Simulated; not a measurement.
Values for one crystal, relaxed and computed with DFT-PBEsol with PAW potentials; other levels are named.

```yaml
volume_per_atom: 17.42 Å³
band_gap: 1.42 eV (direct)
Formation energy from the elements (no fitted shifts): -2.03 eV/atom
Electronic dielectric constant ε∞ (DFPT): 8.81 (xx = yy), 7.36 (zz)
Poisson's ratio: 0.31
electron_effective_mass: 0.39, 0.39, 4.8 mₑ (principal values)
Bulk modulus (Birch–Murnaghan fit): 83.6 GPa
```

Task: Pick the material that matches.
A. B6P, R-3m (B on 18h, B on 18h, P on 6c)
B. Li2S, anti-fluorite
C. In2O3, bixbyite
D. LaCuSeO, P4/nmm (La on 2c, Cu on 2b, Se on 2c, O on 2a)

Result: D, LaCuSeO, P4/nmm (La on 2c, Cu on 2b, Se on 2c, O on 2a)

The workflow started from a Materials Project entry (that database holds measured and hypothetical structures alike); the Crystallography Open Database files this formula in space group No. 129, but the cells were not matched. Whether it is the stable phase at ambient conditions was not checked. Symmetry was held in the PBEsol relaxation; whether a distortion lowers the energy is not shown. No spin polarisation was allowed. No Hubbard U is applied. The references are the lowest solids computed at this level, not always the standard phases (solids in place of the gases). Spin–orbit coupling is left out wherever it is not named.

Potentials: the later of the program's two PAW sets.
